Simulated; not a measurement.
**Heat capacity near absolute zero**

A cold calorimeter or bolometer resolves small energies when its absorber holds little heat, and in an insulator that falls as (T/Θ)³.

The yardstick is sapphire. A cube of 5 mm edge at 1 K; all rows have a gap at this level.

**Data**

Levels of theory: Debye temperature: PBEsol, elastic tensor, Hill average; volume per atom, density: PBEsol, relaxed cell.

The figures follow from the printed values by these rules: C per volume = 1944 J/(K·mol)(T/Θ)³/(0.6022 V) = 3228 (T/Θ)³/V; thermodynamic noise = √(k_B T² C_total); relative noise = noise/noise_ref.

```csv
crystal,Debye temperature (K),V (Å³/atom),density (g/cm³),C (J/K per cm³),noise (eV),noise (relative)
LiH (rock salt),1190,7.89,0.84,2.428e-7,4041,0.80
"sapphire (α-Al2O3), reference",1000,8.56,3.95,3.771e-7,5036,1.00
Li2S (anti-fluorite),593,15.07,1.69,1.027e-6,8310,1.65
LiTaO3 (R3c),519,10.50,7.46,2.199e-6,12160,2.4
Li2Se (anti-fluorite),383,17.51,2.94,3.281e-6,14850,2.9
"ZnS (P6₃mc, hP16)",356,19.21,4.21,3.724e-6,15820,3.1
```

Runs started from generated or typed cells of the structure named: sapphire; LiTaO3. Not checked to be the ambient phase: ZnS (P6₃mc, hP16). Spin–orbit coupling is left out unless named.

**Worked example**

The steps for ZnS (P6₃mc, hP16):

1. C = 3228 × (1/356)³/19.21 = 3.724e-6 J/K per cm³
2. noise: 1 × √(1.3806×10⁻²³ × 3.724e-6 × 0.125)/1.602×10⁻¹⁹ = 15820 eV
3. relative noise: 15820/5036 = 3.1

**Result**

In order of relative noise, lowest first: LiH (0.80 ± 0.048), sapphire (1.00 ± 0.060), Li2S (1.65 ± 0.099), LiTaO3 (2.4 ± 0.15), Li2Se (2.9 ± 0.18) ≈ ZnS (P6₃mc, hP16) (3.1 ± 0.19). The ± follows from allowances picked for this note (Debye temperature 4 %, volume per atom 1 %), carried to first order and added in quadrature, each row's own inputs moving alone; ≈ joins neighbours closer than their two ± added in quadrature. 1 of the 5 others clearly beat the reference on this figure.

The trade-off between low relative noise and high density leaves these rows undominated: LiH (0.80, 0.84); sapphire (1.00, 3.95); LiTaO3 (2.4, 7.46). The reference is on the front.

The usual expectation is that Debye temperature falls with density (dense absorbers stop radiation well, but heavy atoms slow sound and lower Θ). These rows show that weakly (rank correlation −0.60 over 6 rows).

**Caveats**

Θ comes from averaged elastic constants. Free carriers, two-level defects, nuclear spins and metal films add heat capacity that the Debye law lacks. Where several phases of a formula are at hand, those over 0.1 eV/atom above the lowest were not drawn (by r²SCAN where it compared them, else by the largest value; a layered or molecular lowest phase counts only with a dispersion term); other phases could lie lower still. Rows were sampled with a lean to familiar crystals, related or not, whatever their agreement with measurement; tables with many equal figures were not kept. Limits of the draw: gap over 1 eV but for Si, Ge and GaAs, no magnets; for moduli and speeds, an anisotropy index under 2.5, no layered crystals; no unfamiliar magnets, and cubic perovskites only if shown or known to be stable. As a rule kept out of such tables: 4f compounds, open-shell compounds run without a Hubbard term, cells found unstable in the tests at hand, cells close to a higher symmetry, and runs set to a pressure or over 12 % in volume from the crystal's fullest run.
